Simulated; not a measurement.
In plane-wave PAW LDA, BaTiO3 in the orthorhombic phase (Amm2; Ba on 2a, Ti on 2b, O on 4e, O on 2a) relaxes to a = 3.924 Å, b = 5.588 Å, c = 5.598 Å. Ba has 12 nearest neighbours from 2.73 Å (cuboctahedral). Its formation energy from the elements is -3.33 eV/atom, with no fitted shifts.

It is gapped at this level: 2.03 eV (indirect). Electrons at the band edge weigh 0.42, 0.69, 1.00 mₑ (principal values). The hole mass is 0.81, 1.4, 2.6 mₑ (principal values).

The bulk modulus is 1490 kbar. Born charges are Ba +2.79, Ti +6.71, O -3.26 to -3.12 e. Without the LO–TO term the highest mode at Γ lies at 510 cm⁻¹.

This is a known low-temperature phase of the composition, computed here at zero pressure and temperature. Symmetry was held in the LDA relaxation. At this level the phase is dynamically unstable (imaginary phonons). No spin polarisation was allowed. The references are the lowest solids computed at this level, not always the standard phases (solids in place of the gases). Spin–orbit coupling is left out wherever it is not named.

Potentials: the earlier of the program's two PAW sets. The files were generated under PBE; for other functionals the program regenerates the frozen cores, and for LDA and PBEsol the local potential too.
